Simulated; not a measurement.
In DFT-PBE+D3(BJ) with PAW potentials, AlN in the rock salt structure (Fm-3m) relaxes to a = 4.034 Å. Al has 6 nearest neighbours from 2.02 Å (octahedral); N has 6 nearest neighbours from 2.02 Å (octahedral). Against the elements it lies at -1.34 eV/atom, with no fitted shifts.

It is gapped at this level: 4.69 eV (indirect). The valence maximum lies at Γ and the conduction minimum at X (3 equivalent valleys). The electron mass is 0.34, 0.34, 0.58 mₑ (principal values).

The bulk modulus is 264 GPa.

This is a known high-pressure phase of the composition, computed here at zero pressure and temperature. The PBE+D3(BJ) relaxation kept the symmetry of its start; whether a distortion lowers the energy is not shown. The volume moved by -38 % from the start of the relaxation. The references are the lowest solids computed at this level, not always the standard phases (solids in place of the gases).

Potentials: the earlier of the program's two PAW sets.
